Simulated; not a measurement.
PdCl2 (space group Pnnm)

```
CELL_PARAMETERS angstrom
      3.81158     0.00000     0.00000
      0.00000     3.36099     0.00000
     -0.00415     0.00000    11.30923
ATOMIC_POSITIONS crystal
  Pd 0.00000 0.50000 0.00000
  Pd 0.50000 0.00000 0.50000
  Cl 0.37178 0.50000 0.36898
  Cl 0.62822 0.50000 0.63102
  Cl 0.12814 0.00000 0.86900
  Cl 0.87186 0.00000 0.13100
```

E(V) scan at fixed shape, V₀ the volume above. The atoms relax within the cell's symmetry.

The numbers are results of PBEsol (plane waves to 420 eV, PAW, scalar-relativistic), not measurements. k mesh 9×10×3 (Γ-centred), Fermi-Dirac smearing 0.05 eV. E stands for the smeared free energy. Stress and pressure are positive under compression. With the shape held, the modulus is that of even scaling; a crystal free to change shape is softer. PdCl2 is run without spin polarisation and with no Hubbard U. PdCl2 was relaxed with its symmetry unable to fall. The relaxation of PdCl2 began in P2/m and ended in this group. ΔE is measured from the relaxed starting cell.

The scan covers V/V₀ from 0.900 to 1.100 in 11 points.

What pressure does the cell carry at V/V₀ = 0.900?

2.15 GPa.

What is ΔE at V/V₀ = 0.900?

14.7 meV/atom.

What is ΔE at V/V₀ = 1.100?

10.7 meV/atom.

(A scan under strain: stresses follow from slopes of the energy per volume, elastic moduli from its curvatures.)
